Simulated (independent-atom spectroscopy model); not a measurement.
Calculated for a thin film: kinematic factor at the mean atomic weight, Rutherford cross section in the laboratory frame with L'Ecuyer screening, area = atoms × cross section. Energy loss, isotope splitting and nuclear resonances are left out, resolution is ideal, and atoms about as light as the ion give no peak. Conditions: 3 MeV ⁷Li ions, scattering angle 150°.

Question: Which composition gives this spectrum?

| energy (keV) | relative intensity |
| --- | --- |
| 1916 | 100.0 |
| 2113 | 81.7 |
| 2488 | 72.5 |

In this model the signal per atom, relative to the largest, is 0.230 for the peak at 1916, 0.322 for the peak at 2113, 1.00 for the peak at 2488.

A. Ce₂Ni₁₂As₇
B. CeNiAs
C. CeNi₂As₂
D. Ce₂Ni₁₀As₅

Answer: A. Assignments: 1916 Ni, 2113 As, 2488 Ce. Intensity over signal per atom gives Ni 100.0/0.230 ≈ 440, As 81.7/0.322 ≈ 250, Ce 72.5/1.00 ≈ 73, in the ratio 12 : 7 : 2.
